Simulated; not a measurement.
CrSnS3:
```xyz
10
Lattice="6.2715 0.0000 0.0000 -3.1358 5.4313 0.0000 0.0000 0.0000 32.0000" Properties=species:S:1:pos:R:3 pbc="T T F"
Sn     0.0000     0.0000    17.3445
Sn     0.0000     0.0000    14.6555
Cr     0.0000     3.6209    16.0000
S      1.2365     2.1416    14.4900
S     -1.8993     3.2897    14.4900
S      3.7986     0.0000    14.4900
Cr     3.1358     1.8104    16.0000
S      1.8993     3.2897    17.5100
S     -1.2365     2.1416    17.5100
S      2.4729     0.0000    17.5100
```
The run is spin-polarised; directions of the spins, atom by atom: 0 0 ↑ 0 0 0 ↑ 0 0 0.
Free-standing layer in the xy plane with vacuum along z and no interaction between images.

In-plane strain on the PBE-relaxed layer, atoms relaxed; PBE in a plane-wave PAW code. Strained cells keep their symmetry and size, so buckling under compression is not allowed; words on stability below refer to the unstrained layer.

```csv
strain x / y (%),ΔE (meV/atom),tension xx (N/m),tension yy (N/m),thickness (Å)
-4 / -4,33.8,-4.28,-4.28,3.17
-2 / -2,8.2,-2.00,-2.00,3.09
-1 / 0,0.8,-0.72,-0.23,3.04
0 / 0,0.0,0.00,0.00,3.02
1 / 0,0.7,0.70,0.21,3.00
2 / 2,7.6,1.71,1.71,2.95
4 / 4,28.9,3.10,3.10,2.87
```

Space group P-31m (CrSiTe3-type). The layer was typed in or built on a layer type; whether it exists free-standing was not checked. Symmetry was held in the PBE relaxation; whether a distortion lowers the energy is not shown. Spin order of the final state: ferromagnetic, chosen from 4 collinear starts compared on coarse meshes (ties went to the first, and starts can fall back to one state), not a proven ground state. No Hubbard U is applied. Spin–orbit coupling is left out wherever it is not named.

Potentials: the later of the program's two PAW sets.
